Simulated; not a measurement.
Monolayer Be (flat triangular-type, P6/mmm in the vacuum cell, 1 atoms) under equal strain ε along x and y, atoms relaxed, DFT-r²SCAN+D4 with PAW potentials. Strained cells keep size and symmetry, so buckling is not allowed; words on stability below refer to the unstrained layer.

| ε (%) | tension xx (N/m) |
|---|---|
| -4 | ? |
| -2 | -2.04 |
| 0 | 0.00 |
| 2 | 1.69 |
| 4 | 3.09 |

### Question
Fit the shown tensions and predict the withheld one.

### Answer
A parabola gives σ = -0.01 + 93.4ε + (-400)ε² N/m, whose slope estimates C11 + C12. At ε = -0.04 that is -4.39 N/m. The run itself gave -4.48 N/m.

The layer was typed in or built on a layer type; whether it exists free-standing was not checked. It is flat by the symmetry kept. The r²SCAN+D4 relaxation kept the symmetry of its start; whether a distortion lowers the energy is not shown. The pairwise dispersion correction was not fitted to metals.

Potentials: the later of the program's two PAW sets.
